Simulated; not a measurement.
Relaxed-ion elastic tensor of GaN in space group P4_2/mnm (No. 136; Ga on 4g, N on 4f) in GPa (Voigt order), DFT-PBEsol with PAW potentials; density 5.84 g/cm³, 11.91 Å³ per atom.

```csv
,1,2,3,4,5,6
1,261,121,117,0.0,0.0,0.0
2,121,261,117,0.0,0.0,0.0
3,117,117,369,0.0,0.0,0.0
4,0.0,0.0,0.0,85.1,0.0,0.0
5,0.0,0.0,0.0,0.0,85.1,0.0
6,0.0,0.0,0.0,0.0,0.0,95.9
```

**Question.** Is the crystal mechanically stable?

**Answer.** Yes: the smallest eigenvalue of C is 85.1 GPa.

**Question.** Work out the Voigt, Reuss and Hill averages.

**Answer.** K_V = 178, K_R = 174, K_H = 176; G_V = 89.0, G_R = 86.8, G_H = 87.9 GPa.

**Question.** Give Young's modulus, Poisson's ratio, Pugh's ratio and the universal anisotropy index.

**Answer.** E = 9KG/(3K + G) = 226 GPa; ν = 0.29; K/G = 2.00 (ductile by the Pugh limit of 1.75); A_U = 5G_V/G_R + K_V/K_R − 6 = 0.15.

**Question.** Estimate the sound speeds and the Debye temperature.

**Answer.** v_l = √((K + 4G/3)/ρ) = 7090 m/s, v_t = √(G/ρ) = 3880 m/s, mean 4330 m/s; Θ = (h/k)(3n/4πV)^(1/3) v_m = 564 K.

**Question.** How much does each axis shrink under pressure?

**Answer.** Linear compressibilities β_i = Σ_j S_ij (j = 1 to 3): x 2.2, y 2.2, z 1.3 per TPa.

The start of the workflow was typed in or built on a structure type; neither database checked (COD, Materials Project) lists it. It is not the phase usual at ambient conditions (space group No. 186, 216). Symmetry was held in the PBEsol relaxation; phonons on a q-mesh show no instability.

Potentials: the earlier of the program's two PAW sets. The files were generated under PBE; for other functionals the program regenerates the frozen cores, and for LDA and PBEsol the local potential too.
